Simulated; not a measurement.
Here is the system:

SiSe2:
```xyz
6
Lattice="-2.9297 4.7419 2.9190 2.9297 -4.7419 2.9190 2.9297 4.7419 -2.9190" Properties=species:S:1:pos:R:3 pbc="T T T"
Si     0.0000     0.0000     1.4595
Si     0.0000     0.0000     4.3786
Se    -1.6251     3.5438     2.9190
Se     4.5548     1.1981     0.0000
Se     1.3047     1.1981     2.9190
Se     1.6251     3.5438     0.0000
```

This is the PBE+D3(BJ)-relaxed structure. Cartesian axes are those of the cell as given.

Task: All from PBE+D3(BJ) in a plane-wave PAW code, unless another level is named. Predict the Born charges (a third of the trace).

Result: Si +2.34, Se -1.17 e.

Task: What about the electronic dielectric constant ε∞ (DFPT)?

Result: 4.64 (xx), 5.10 (yy), 6.99 (zz).

Task: Next, the static dielectric constant ε0 (ions relaxed, cell fixed)?

Result: 4.95 (xx), 5.41 (yy), 10.5 (zz).

Task: Predict the Bader charges.

Result: Si +2.02, Se -1.01 e.

Space group Ibam. The cell was relaxed with PBE+D3(BJ) under the symmetry of its start; of distortions, only those at the zone centre were tested. Spin–orbit coupling is left out wherever it is not named.

Potentials: the later of the program's two PAW sets.
